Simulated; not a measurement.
# Is this Be2Au stable against decomposition?

Method: DFT PBE, scalar-relativistic, plane waves, PAW. Settings: cutoff 420 eV, Γ-centred meshes spaced at most about 0.3 Å⁻¹, and about 0.25 Å⁻¹ or finer for metals (2π included), Gaussian smearing. No spin polarisation.

Formation energies are uncorrected and refer to the elements' standard structures at the same level.

All energies are static (0 K, no zero-point motion). These runs have no spin–orbit coupling, which can matter for Au.

The competitors are the elements and 3 reference phases of this chemical system (from databases or known types: Be5Au, BeAu, BeAu2), relaxed at the same level; other known phases may be missing.

The candidate was reached from: EuF2 type (Fm-3m).

```cif
data_structure
_symmetry_space_group_name_H-M 'P 1'
_symmetry_Int_Tables_number 1
_cell_length_a 3.8733
_cell_length_b 3.8733
_cell_length_c 3.8733
_cell_angle_alpha 60.000
_cell_angle_beta 60.000
_cell_angle_gamma 60.000
_cell_volume 41.09
loop_
_atom_site_label
_atom_site_type_symbol
_atom_site_fract_x
_atom_site_fract_y
_atom_site_fract_z
_atom_site_occupancy
Be1 Be 0.25000 0.25000 0.25000 1
Be2 Be 0.75000 0.75000 0.75000 1
Au1 Au 0.00000 0.00000 0.00000 1
```

The lowest competing mixture at this composition:

```tsv
phase	space group	source	share of atoms	ΔE_f (eV/atom)
Be5Au	F-43m (No. 216)	Materials Project	0.5000	-0.088
BeAu	P2_13 (No. 198)	Materials Project	0.5000	-0.147
```

Problem. What are the hull's energy here, the candidate's formation energy and its margin?

Solution. The hull lies at -0.117 eV/atom, the weighted sum of the last column. The candidate has 0.106 eV/atom, which is 0.22 eV/atom above it. The candidate matches no cell in the subsets of the Crystallography Open Database and the Materials Project at hand. A phase this far over the hull is unlikely to be made. It has the fluorite type.
